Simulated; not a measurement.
## AcP, relaxed from a CuPt-type start to space group Fm-3m (read at 0.02 Å)

Method: PBEsol, scalar-relativistic; no spin polarisation; PAW, 600 eV, 8×8×8 k-mesh, Gaussian smearing of 0.05 eV. The datasets are the program's generated set soft_2.

```
CELL_PARAMETERS angstrom
2.20106 1.27078 3.58980
-2.20106 1.27078 3.58980
0.00000 -2.54157 3.58980
ATOMIC_POSITIONS crystal
Ac 0.50000 0.50000 0.50000
P 0.00000 0.00000 0.00000
```

This is a trial structure made by placing the elements on a prototype's sites, so it needn't be the stable form.

The cell above was scaled in volume, and shape and atoms were relaxed at each volume within its symmetry. Energies are counted from the cell above.

| V (Å³/atom) | ΔE (meV/atom) | P (GPa) |
| --- | --- | --- |
| 28.92 | 11.6 | 3.2 |
| 29.52 | 2.8 | 1.5 |
| 30.12 | 0.0 | 0.0 |
| 30.73 | 2.5 | -1.3 |
| 31.33 | 9.9 | -2.6 |

What do the points give for the equilibrium volume, the bulk modulus and its pressure derivative (third-order Birch–Murnaghan)?

V0 = 30.13 Å³/atom, B0 = 71 GPa, B0′ = 4.2.

B0·V0 = 71.3 GPa × 30.13 Å³ = 13.40 eV/atom sets the scale: near the minimum ΔE ≈ ½ B0 V0 x², with x = V/V0 − 1, and a pressure of 0.7 GPa squeezes the volume by about 1 %. At the ends of the curve: x = −4.0 % predicts 10.8 meV/atom and the run gives 11.6; x = +4.0 % predicts 10.6 meV/atom and the run gives 9.9. Compression costs more and expansion less than the parabola says, since the crystal stiffens as it shrinks; B0′ measures that.

Scalar-relativistic only: spin–orbit splittings of the heavy atoms' levels are missing. The run is a metal.

Wall-clock times with 2 atoms in the input, where recorded: PBEsol fixed-volume relaxation (4 runs), 5.2 to 5.8 s each; PBEsol single point, 7.5 s. They ran on 4 threads (processor not recorded). Each time covers all that its run computed. The program was a development build.
